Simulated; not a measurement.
Starting cell, ZrN (rock salt):

```
ZrN
1.0
    0.00000     2.29307     2.29307
    2.29307     0.00000     2.29307
    2.29307     2.29307     0.00000
N Zr
1 1
Direct
  0.00000   0.00000   0.00000
  0.50000   0.50000   0.50000
```

Scan: atom 1 (N, nearest neighbour Zr at 2.293 Å; its periodic images, 3.2 Å or more away, move with it) is displaced along Cartesian z, direction (0.000, 0.000, 1.000) in Cartesian axes, by s. The other atoms stay.

These are r2SCAN (plane waves to 500 eV, PAW, scalar-relativistic) values and carry that method's errors. k mesh 14×14×14 (Γ-centred), Fermi-Dirac smearing 0.05 eV. Energies are smeared free energies. With partly filled bands, energies and forces of such displacements shift with the k mesh and the smearing. ZrN is run without spin polarisation. ZrN was relaxed with its symmetry unable to fall. ΔE is measured from the undisplaced structure. The last digit holds for this mesh only.

```csv
s (Å),ΔE (meV/cell)
-0.230,283.4
-0.184,withheld
-0.138,101.2
-0.092,44.9
-0.046,11.3
0.000,0.0
0.046,11.3
0.092,44.9
0.138,101.2
0.184,withheld
0.230,283.4
```

Task: Fit an even polynomial form (powers 2, 4) to the given rows and predict ΔE at s = 0.184.

Result: Least squares on the 9 given rows: ΔE = (5292)·s² + (1233)·s⁴, in meV/cell with s in Å; root-mean-square residual 0.05 meV/cell. At 0.184 the fit gives 180.6 meV/cell; the calculation gives 180.6 meV/cell, the same to the digits shown. The quadratic term alone would give 179.2 meV/cell.

(For displaced atoms, the force is minus the slope of the energy, and its curvature is a force constant, which sets phonon frequencies.)
